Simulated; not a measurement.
Here is the system:

AgBr:
```
CELL_PARAMETERS angstrom
      0.00000     2.91507     2.91507
      2.91507     0.00000     2.91507
      2.91507     2.91507     0.00000
ATOMIC_POSITIONS crystal
  Ag 0.50000 0.50000 0.50000
  Br 0.00000 0.00000 0.00000
```

This is the HSE06-relaxed structure.

Task: All from DFT-HSE06 with PAW potentials, unless another level is named. Predict the gap with spin–orbit coupling.

Result: 1.93 eV (at the special points and the edges found without it).

Task: Give the smallest direct gap on the standard path.

Result: 3.70 eV.

Task: And the band gap?

Result: 2.04 eV (indirect).

Task: Predict the valence-band maximum.

Result: at L.

Task: And the conduction-band minimum?

Result: at Γ.

Space group Fm-3m (rock salt). The cell was relaxed with HSE06 under the symmetry of its start. No spin polarisation was allowed. The hybrid was solved on a coarse mesh, the path and, where they were found, the r²SCAN edge points; its band edges are the extreme levels among these. Scalar-relativistic: spin–orbit coupling is off unless named, which matters more the heavier the elements.

Potentials: the later of the program's two PAW sets.
